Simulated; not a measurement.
A starting guess for GaSb:

```yaml
crystal:
  lattice:
    - [0.00000, 3.06622, 3.06622]
    - [3.06622, 0.00000, 3.06622]
    - [3.06622, 3.06622, 0.00000]
  atoms:
    - { symbol: Sb, position: [0.75000, 0.75000, 0.75000] }
    - { symbol: Ga, position: [0.00000, 0.00000, 0.00000] }
```

Problem. What pressure does PBEsol (plane waves, PAW) find here?

Solution. -0.5 GPa.

Problem. Cell and atoms are relaxed under the start's symmetry. What changes?

Solution. The volume shrinks by 1.0 % and the energy changes by 0 meV/atom; space group F-43m. Structure at the end of this first relaxation, on a coarse k-mesh:
```yaml
crystal:
  lattice:
    - [0.00000, 3.05609, 3.05609]
    - [3.05609, 0.00000, 3.05609]
    - [3.05609, 3.05609, 0.00000]
  atoms:
    - { symbol: Sb, position: [0.75000, 0.75000, 0.75000] }
    - { symbol: Ga, position: [0.00000, 0.00000, 0.00000] }
```

Symmetry was held in the PBEsol relaxation. Spin–orbit coupling is left out wherever it is not named.

Potentials: the later of the program's two PAW sets.
